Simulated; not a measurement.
# Computed properties of Ru

Ru:
```
Ru
1.0
   -1.61361     1.61361     1.36011
    1.61361    -1.61361     1.36011
    1.61361     1.61361    -1.36011
Ru
1
Direct
  0.00000   0.00000   0.00000
```
Starting moments (μB, in the order of the atoms Ru): 0.9.

Space group I4/mmm (No. 139), body-centred tetragonal; conventional cell a = 3.227 Å, b = 3.227 Å, c = 2.720 Å, α = 90.00°, β = 90.00°, γ = 90.00°.

Method: plane-wave PAW r²SCAN. Geometry: relaxed at this level of theory. Other levels are named where they apply.

**Cell and energy**

- Volume per atom: 14.17 Å³
- Density: 11.85 g/cm³

**Electronic structure**

- Electronic character: metallic (no gap)
- Density of states at the Fermi level: 0.98 states/eV per atom (mean over ±0.08 eV)

**Magnetism**

- Magnetic order: ferromagnetic
- Net moment: 0.85 μB per atom

**Mechanics**

- Bulk modulus (Birch–Murnaghan fit): 278 GPa
- Pressure derivative B′: 5.1

The start of the workflow was typed in or built on a structure type; neither database checked (COD, Materials Project) lists it. It is not the phase usual at ambient conditions (space group No. 194). The cell was relaxed with r²SCAN under the symmetry of its start; its stability against distortions is not shown here. Spin order of the final state: ferromagnetic, chosen from 4 collinear starts compared on coarse meshes (ties went to the first, and starts can fall back to one state), not a proven ground state. Other orbital occupations within this spin state were not tried. Axis ratios of metals converge slowly with the k-mesh, so a and c are less sure than the volume. Scalar-relativistic: spin–orbit coupling is off unless named, which matters more the heavier the elements.

Potentials: the later of the program's two PAW sets.
